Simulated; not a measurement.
The relaxed structure here is a generated cell of TiB2: the first start was made by placing the elements on the sites of a structure type, and the end was not matched to a known phase here, so it may be hypothetical. Known forms of TiB2 include space group No. 191.

One stationary structure of TiB$_{2}$. Level of theory: PBE (plane waves to 420 eV, PAW, scalar-relativistic).

```xyz
6
Lattice="0.0000 2.9315 2.9315 2.9315 0.0000 2.9315 2.9315 2.9315 0.0000" Properties=species:S:1:pos:R:3 pbc="T T T"
B      0.7329     0.7329     0.7329
B      0.7329     2.1987     2.1987
B      2.1987     0.7329     2.1987
B      2.1987     2.1987     0.7329
Ti     4.3973     4.3973     4.3973
Ti     2.9315     2.9315     2.9315
```

### Question
Find the space group and the Wyckoff positions (tolerance 0.01 Å).

### Answer
Space group Fd-3m, origin choice 1 (No. 227); a = 5.863 Å, b = 5.863 Å, c = 5.863 Å, α = 90.00°, β = 90.00°, γ = 90.00°

```csv
atom,site,symmetry,x,y,z
B,16d,.-3m,0.6250,0.6250,0.6250
Ti,8a,-43m,0.0000,0.0000,0.0000
```

This is the cubic Laves (MgCu2 type).

### Question
Give the shortest distances between elements (the closest pairs, up to four, under 3.6 Å).

### Answer
B–B 2.07 Å; B–Ti 2.43 Å; Ti–Ti 2.54 Å.

The volume per atom comes out as 8.40 Å³, the band gap is zero (metallic) and the density of states at the Fermi level comes out as about 0.30 states/eV/atom (0.05 eV Fermi–Dirac broadening, 14×14×14 k-mesh).

The run was made without spin polarisation, so magnetic order was not tested.

The run could not lose the symmetry of its start: the end is stationary, and may be a saddle point rather than a minimum.

All atoms sit on sites fixed by symmetry, so only the cell could relax.
